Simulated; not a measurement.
## NaPt$_{2}$: relaxation

Launch command:

```bash
dft run input.yaml --threads 2 --pin off --max-ram 2560MiB --backend cpu --events-out ev --progress --plain --runs-dir out
```

Input:

```yaml
crystal:
  lattice:
    - [0.0, 0.0, 4.067025]
    - [2.932521, 0.0, 0.0]
    - [1.46626, 4.378154, -2.033512]
  atoms:
    - { symbol: Na, position: [0.0, 0.0, 0.0] }
    - { symbol: Pt, position: [0.334, 0.666, 0.668] }
    - { symbol: Pt, position: [0.666, 0.334, 0.332] }
  symmetry: { tolerance: 0.0003 }
kpoints:
  mp_grid: { grid: [7, 7, 7], shift: [0, 0, 0] }
magnetization:
  spin_polarized: false
scf:
  occupations: { method: cold, width: 0.273 }
  lower_state_search: "off"
hamiltonian:
  pseudopotentials: { kind: paw }
  xc: pbe
basis:
  ecutwfc: 420
  fft_grid_basis: typed
relax:
  max_steps: 80
  cell: { p_target: 0.0 }
  f_tol: 0.03
output:
  forces: true
  stress: true
  eigenvalues: true
  bader: true
  populations: true
  elf: true
  write_potential: true
  volumetric_format: npy
  dos:
    e_range: [-12, 8]
    de: 0.05
    projected: { site_lists: { Na: [Na], Pt: [Pt] } }
  write_density: true
checkpoint:
  read: saved_state
```

Origin of the cell: a known structure type with other elements, at an estimated volume, so it need not be a known compound.

The saved state is a converged single point of the same cell.

Steps («new basis» is an SCF on plane waves selected anew at the same cell):

```csv
step,ΔF (meV/atom),max force component (eV/Å),P (GPa),volume (Å³),SCF iterations,step was
1,0.0,0.423,-5.22,52.22,6,accepted
2,-64.9,0.209,1.47,49.38,7,accepted
3,-94.8,0.223,3.82,49.43,7,accepted
4,-118.9,0.409,0.77,51.51,8,accepted
5,-202.8,0.357,2.29,54.47,9,accepted
6,-233.6,0.771,3.10,58.05,7,accepted
7,-245.0,0.390,8.59,57.15,6,accepted
8,-190.5,1.150,-8.39,63.09,7,rejected
9,-276.2,0.067,0.64,59.81,9,accepted
10,-277.0,0.027,-0.09,60.52,6,accepted
11,-277.1,0.002,-0.01,60.35,5,accepted
12,-284.1,0.004,0.72,60.35,7,new basis
13,-285.7,0.004,0.25,61.17,5,accepted
14,-285.9,0.005,-0.01,61.62,5,accepted
15,-286.0,0.004,-0.02,61.62,6,new basis
```

Step 1, with forces in eV/Å:

```xyz
3
Lattice="0.000 0.000 4.067 2.933 0.000 0.000 1.466 4.378 -2.034" Properties=species:S:1:pos:R:3:forces:R:3 pbc="T T T" step=1
Na    0.000    0.000    0.000    0.000    0.000    0.000
Pt    2.933    2.925    0.000    0.000   -0.423    0.000
Pt    1.466    1.454    2.034    0.000    0.423    0.000
```

Step 2, with forces in eV/Å:

```xyz
3
Lattice="0.000 0.000 4.113 2.787 0.000 0.000 1.394 4.308 -2.056" Properties=species:S:1:pos:R:3:forces:R:3 pbc="T T T" step=2
Na    0.000    0.000    0.000    0.000    0.000    0.000
Pt    2.787    2.827    0.000    0.000   -0.209    0.000
Pt    1.394    1.482    2.056    0.000    0.209    0.000
```

Step 3, with forces in eV/Å:

```xyz
3
Lattice="0.000 0.000 4.311 2.648 0.000 0.000 1.324 4.330 -2.155" Properties=species:S:1:pos:R:3:forces:R:3 pbc="T T T" step=3
Na    0.000    0.000    0.000    0.000    0.000    0.000
Pt    2.648    2.783    0.000    0.000   -0.223    0.000
Pt    1.324    1.547    2.155    0.000    0.223    0.000
```

Step 4, with forces in eV/Å:

```xyz
3
Lattice="0.000 0.000 4.372 2.680 0.000 0.000 1.340 4.396 -2.186" Properties=species:S:1:pos:R:3:forces:R:3 pbc="T T T" step=4
Na    0.000    0.000    0.000    0.000    0.000    0.000
Pt    2.680    2.751    0.000    0.000   -0.409    0.000
Pt    1.340    1.645    2.186    0.000    0.409    0.000
```

Step 5, with forces in eV/Å:

```xyz
3
Lattice="0.000 0.000 4.428 2.700 0.000 0.000 1.350 4.556 -2.214" Properties=species:S:1:pos:R:3:forces:R:3 pbc="T T T" step=5
Na    0.000    0.000    0.000    0.000    0.000    0.000
Pt    2.700    2.648    0.000    0.000   -0.357    0.000
Pt    1.350    1.908    2.214    0.000    0.357    0.000
```

Step 6, with forces in eV/Å:

```xyz
3
Lattice="0.000 0.000 4.486 2.713 0.000 0.000 1.357 4.769 -2.243" Properties=species:S:1:pos:R:3:forces:R:3 pbc="T T T" step=6
Na    0.000    0.000    0.000    0.000    0.000    0.000
Pt    2.713    2.571    0.000    0.000    0.771    0.000
Pt    1.357    2.198    2.243    0.000   -0.771    0.000
```

Step 7, with forces in eV/Å:

```xyz
3
Lattice="0.000 0.000 4.326 2.653 0.000 0.000 1.327 4.979 -2.163" Properties=species:S:1:pos:R:3:forces:R:3 pbc="T T T" step=7
Na    0.000    0.000    0.000    0.000    0.000    0.000
Pt    2.653    2.725    0.000    0.000    0.390    0.000
Pt    1.327    2.255    2.163    0.000   -0.390    0.000
```

Step 9, with forces in eV/Å:

```xyz
3
Lattice="0.000 0.000 4.420 2.701 0.000 0.000 1.350 5.011 -2.210" Properties=species:S:1:pos:R:3:forces:R:3 pbc="T T T" step=9
Na    0.000    0.000    0.000    0.000    0.000    0.000
Pt    2.701    2.758    0.000    0.000   -0.067    0.000
Pt    1.350    2.252    2.210    0.000    0.067    0.000
```

Step 10, with forces in eV/Å:

```xyz
3
Lattice="0.000 0.000 4.449 2.702 0.000 0.000 1.351 5.034 -2.224" Properties=species:S:1:pos:R:3:forces:R:3 pbc="T T T" step=10
Na    0.000    0.000    0.000    0.000    0.000    0.000
Pt    2.702    2.749    0.000    0.000    0.027    0.000
Pt    1.351    2.286    2.224    0.000   -0.027    0.000
```

Step 12, with forces in eV/Å:

```xyz
3
Lattice="0.000 0.000 4.449 2.700 0.000 0.000 1.350 5.024 -2.224" Properties=species:S:1:pos:R:3:forces:R:3 pbc="T T T" step=12
Na    0.000    0.000    0.000    0.000    0.000    0.000
Pt    2.700    2.748    0.000    0.000   -0.004    0.000
Pt    1.350    2.275    2.224    0.000    0.004    0.000
```

Step 13, with forces in eV/Å:

```xyz
3
Lattice="0.000 0.000 4.460 2.699 0.000 0.000 1.349 5.083 -2.230" Properties=species:S:1:pos:R:3:forces:R:3 pbc="T T T" step=13
Na    0.000    0.000    0.000    0.000    0.000    0.000
Pt    2.699    2.767    0.000    0.000    0.004    0.000
Pt    1.349    2.315    2.230    0.000   -0.004    0.000
```

Step 15, with forces in eV/Å:

```xyz
3
Lattice="0.000 0.000 4.465 2.698 0.000 0.000 1.349 5.115 -2.233" Properties=species:S:1:pos:R:3:forces:R:3 pbc="T T T" step=15
Na    0.000    0.000    0.000    0.000    0.000    0.000
Pt    2.698    2.778    0.000    0.000    0.004    0.000
Pt    1.349    2.337    2.233    0.000   -0.004    0.000
```

| Property | Result |
| --- | --- |
| Free energy lowered by | 286.0 meV/atom |
| Volume change | 18.01 % |
| Final pressure | -0.02 GPa |
| Relaxation steps listed | 15 |

Caveats: no dispersion correction, so spacings can come out too large where layers or molecules are weakly bound; no moments, though an odd count or open d shells may carry them; no spin-orbit coupling, though heavy elements are present; the k mesh is coarse if the cell is a metal; the relaxation held the start's symmetry, so the end may be a saddle point; wide smearing.

Time: 130 s of wall time on 2 CPU thread(s) of a shared host, from a saved density.
